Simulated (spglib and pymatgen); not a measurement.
**HfGe2: a form to analyse**

This cell was written in a non-standard basis with a shifted origin.

```xyz
6
Lattice="-1.8930 7.4878 3.7528 -1.8930 -7.4878 0.0000 1.8930 -7.4878 0.0000" Properties=species:S:1:pos:R:3 pbc="T T T"
Ge    -0.5956    -3.0036     0.7842
Ge    -0.5956    -7.6375     0.7842
Ge    -0.5956    -0.1542     2.6606
Ge    -0.5956    -4.7881     2.6606
Hf    -2.4887    -2.3065     2.6606
Hf     1.2974    -5.4852     0.7842
```

Problem. Find the space group, the conventional cell and the occupied Wyckoff positions.

Solution. Orthorhombic, point group mmm, Pearson symbol oS12; the primitive cell holds 6 atoms. Sites, in one of the equivalent choices of origin:

Space group Cmcm (No. 63); a = 3.7861 Å, b = 14.9757 Å, c = 3.7528 Å, α = β = γ = 90.00°

| atom | site | symmetry | x | y | z |
|---|---|---|---|---|---|
| Hf | 4c | m2m | 0.0000 | 0.1061 | 0.7500 |
| Ge | 4c | m2m | 0.0000 | 0.5596 | 0.2500 |
| Ge | 4c | m2m | 0.0000 | 0.2501 | 0.2500 |

Structure: Materials Project mp-13683, relaxed with DFT. Worked out with spglib and pymatgen to 0.01 Å.
